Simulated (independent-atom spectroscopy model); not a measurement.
Model calculation of the angle-resolved photoelectron peak ratio of a uniform film on a substrate, with effective attenuation lengths from TPP-2M inelastic mean free paths (nominal band gaps) corrected for elastic scattering by the single-scattering albedo, Dirac-Hartree-Slater cross sections, magic-angle geometry in the dipole approximation. Angles are from the surface normal. Film ZnO (5.14 g/cm³) on SiO₂ (2.2 g/cm³), photon energy 9251.7 eV, peaks Zn 2s (film) and Si 1s (substrate).

Attenuation lengths: 10.5 nm for the film peak in the film, 9.79 nm for the substrate peak in the film and 15.2 nm in the substrate.

Question: The model is R = R∞·[1 − exp(−d/(L_f cos θ))]/exp(−d/(L_s cos θ)), with L_f and L_s the lengths of the film and substrate peaks in the film, and R∞ = 1.297 the ratio of the two bulk signals. How thick is the film?

```
emission angle (°)  film/substrate ratio
                 0                  2.59
                10                  2.65
                20                  2.88
                30                  3.33
                40                  4.19
                45                  4.91
                50                  5.98
                55                  7.71
```

Answer: d = 11 nm. At normal emission 1 − exp(−d/L_f) = 0.648 and exp(−d/L_s) = 0.325, which gives R ≈ 2.59.
